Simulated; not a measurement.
Phonons of a relaxed structure of CoSi$_{2}$ by density-functional perturbation theory (low response-accuracy setting, no LO–TO term) at Γ and zone-boundary points with q components 0 or ½ of the primitive reciprocal vectors. Computed with r2SCAN (plane waves to 500 eV, PAW, scalar-relativistic). Γ-centred k-mesh 16×16×16, Fermi–Dirac smearing 0.05 eV. The values are rounded to 5 cm⁻¹; in metals and narrow-gap cells they move by 10 % and more with mesh and smearing.

```
CoSi2
1.0
    0.00000     2.65735     2.65735
    2.65735     0.00000     2.65735
    2.65735     2.65735     0.00000
Co Si
1 2
Direct
  0.00000   0.00000   0.00000
  0.25000   0.25000   0.25000
  0.75000   0.75000   0.75000
```

Space group Fm-3m (No. 225), AFLOW prototype AB2_cF12_225_a_c (C1, as in CaF2).

Are there soft modes? Where, and how strong?

No instability shows at these points (nothing beyond 15i cm⁻¹, the threshold used here). Other wavevectors were not sampled, so this does not prove stability.

Give the phonon wavenumbers.


```json
[
 {"q": "Γ", "wavenumbers (cm⁻¹; i marks imaginary)": "0 (×3), 335 (×3), 350 (×3)"},
 {"q": "L (½, 0, 0)", "wavenumbers (cm⁻¹; i marks imaginary)": "125 (×2), 315, 325 (×2), 350, 365, 370 (×2)"},
 {"q": "X (½, ½, 0)", "wavenumbers (cm⁻¹; i marks imaginary)": "200 (×2), 275, 285 (×2), 300, 385, 390 (×2)"}
]
```

The phonons are those of the non-magnetic metal. The relaxation began spin-polarised, with a moment of 3 μB on Co, and ended without spin polarisation. An odd number of electrons in the primitive cell doesn't by itself make a metal magnetic.
